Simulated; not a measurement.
Levels of theory on AcSe (NiAs-type start)

The compound was started in one structure type and brought to zero pressure at each level (plane-wave PAW code unnamed, Gaussian smearing of 0.05 eV, scalar-relativistic unless SOC, spin–orbit coupling, is named).

The structure was built from a prototype; whether the compound forms in it isn't claimed.

The cell at LDA (neighbours within 15 % of each site's shortest distance, so a longer bond may be listed from one end only): It takes space group P6_3/mmc (No. 194, hexagonal). The conventional cell has a = 4.203 Å, b = 4.203 Å, c = 7.922 Å, α = 90.00°, β = 90.00°, γ = 120.00°. Ac (site symmetry -3m) is surrounded by 6 Se at 3.13 Å. Around Se (site symmetry -6m2) lie 6 Ac at 3.13 Å.

```tsv
level	cutoff (eV)	k-mesh	final group	a (Å)	c (Å)	V (Å³/atom)	gap (eV)	B0 (GPa)	E_f (eV/atom)
LDA	600	10×10×4	P6_3/mmc	4.203	7.922	30.29	metal	–	-1.77
PBEsol	600	10×10×4	P6_3/mmc	4.231	7.982	30.93	metal	–	-1.74
```

Q: What does PBE (600 eV, 10×10×4 mesh) give?

A: final group P6_3/mmc, a (Å) 4.294, c (Å) 8.090, V (Å³/atom) 32.30, gap (eV) metal, B0 (GPa) 57, E_f (eV/atom) -1.72.

Volumes against PBE: LDA −6.2 %, PBEsol −4.2 %. LDA < PBEsol < PBE is the usual order of volumes: a stronger gradient correction lowers the energy of inhomogeneous, expanded densities and so lengthens the bonds (here 2.2 % in length from LDA to PBE, a third of the change in volume). The formation energy spans 0.05 eV/atom over the functionals (LDA lowest, PBE highest); the spread holds the functional's effect on the elements as well as on the compound.

Spin–orbit coupling is left out, which matters for the heaviest elements here. The PAW datasets were made for PBE. E_f is the formation energy from the elements run alike, at 0 K, without zero-point energy or dispersion between the molecules, chains or layers of the solid elements; it is good to about 0.01 eV/atom as a calculation.

All runs used the PAW datasets of the set soft_2.

Wall times with 4 atoms in the input, where recorded: PBEsol single point, 37 s on 4 threads; PBE fixed-volume relaxation (7 runs), 31 to 59 s each on 2 threads; LDA single point, 64 s on 4 threads; PBE single point, 84 s on 2 threads. They ran on various Arm Neoverse processors. Launch command of the longest: `dft run input.yaml --threads 2 --pin off --max-ram 3072MiB --backend cpu --events-out ev --progress --plain --runs-dir out`. This isn't a like-for-like benchmark. The hosts were shared with other jobs. The program was a development build.
